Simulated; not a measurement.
The relaxed structure here is a generated cell of TiAl: the first start was made by placing the elements on the sites of a structure type, and the end was not matched to a known phase here, so it may be hypothetical. Known forms of TiAl include space group No. 123.

A relaxed structure of TiAl. Calculation: PBEsol (plane waves to 420 eV, PAW, scalar-relativistic).

```xyz
8
Lattice="4.8349 0.0000 0.0000 0.0000 4.8349 0.0000 0.0000 0.0000 5.5438" Properties=species:S:1:pos:R:3 pbc="T T T"
Al     0.9942     3.8407     4.1578
Al     3.8407     0.9942     1.3859
Al     1.4233     1.4233     2.7719
Al     3.4117     3.4117     0.0000
Ti     1.4713     1.4713     0.0000
Ti     3.3636     3.3636     2.7719
Ti     0.9462     3.8888     1.3859
Ti     3.8888     0.9462     4.1578
```

Question: Find the space group and the Wyckoff positions (tolerance 0.01 Å).

Answer: Space group P4₁2₁2 (No. 92); a = 4.8349 Å, b = 4.8349 Å, c = 5.5438 Å, α = 90.00°, β = 90.00°, γ = 90.00°

| atom | site | symmetry | x | y | z |
|---|---|---|---|---|---|
| Al | 4a | ..2 | 0.2944 | 0.2944 | 0.5000 |
| Ti | 4a | ..2 | 0.3043 | 0.3043 | 0.0000 |

Question: Give the shortest distances between elements (the closest pairs, up to four, under 3.6 Å).

Answer: Al–Ti 2.74 Å; Al–Al 2.82 Å; Ti–Ti 2.84 Å.

Volume per atom: 16.20 Å³
Density: 3.84 g/cm³
Band gap: no gap (metallic)
Density of states at the Fermi level: about 1.2 states/eV/atom (0.05 eV Fermi–Dirac broadening, 10×10×9 k-mesh)

No spin polarisation in the result.

The run could not lose the symmetry of its start: the end is stationary, and may be a saddle point rather than a minimum.

It was reached from a disturbed copy of a Fd-3m (No. 227) cell (AFLOW prototype AB_cF16_227_a_b (B32, as in NaTl)), against which it lies -0.09 eV/atom.
